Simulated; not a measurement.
# How far is this SiW₂ from the hull?

These are results of DFT PBE, scalar-relativistic, plane waves, PAW, not measurements. Settings: cutoff 420 eV, Γ-centred meshes spaced at most about 0.3 Å⁻¹, and about 0.25 Å⁻¹ or finer for metals (2π included), Gaussian smearing. No spin polarisation.

Energies over the elements count from the elements' standard structures at the same level, with no fitted energy shifts.

All energies are static (0 K, no zero-point motion). Spin–orbit coupling, which can matter for W, is left out.

The competitors are the elements and 4 reference phases of this chemical system (from databases or known types: Si2W, Si2W3, Si3W5, SiW), relaxed at the same level; other known phases may be missing.

The candidate was reached from: a relaxed cell, shaken at random and relaxed again.

```
Si W
1.0
     3.17000    0.00000    0.00000
     0.00000    4.23282    0.00000
     0.00000    0.00000    6.75407
Si W
2 4
Direct
  0.50000 0.50000 0.21036
  0.00000 0.00000 0.78964
  0.00000 0.50000 0.50749
  0.50000 0.00000 0.49251
  0.50000 0.50000 0.84669
  0.00000 0.00000 0.15331
```

The lowest competing mixture at this composition:

| phase | space group | source | share of atoms | ΔE_f (eV/atom) |
| --- | --- | --- | --- | --- |
| W | - | element | 0.5000 | 0.000 |
| Si2W | I4/mmm (No. 139) | Materials Project | 0.5000 | -0.339 |

Question: What are the hull's energy here, the candidate's formation energy and its margin?

Answer: The hull lies at -0.170 eV/atom, the weighted sum of the last column. The candidate has -0.036 eV/atom, which is 134 meV/atom above it (133 meV/atom from unrounded values). The candidate matches no cell in the subsets of the Crystallography Open Database and the Materials Project at hand. It is metastable at best. Whether it is a true minimum wasn't tested by phonons.
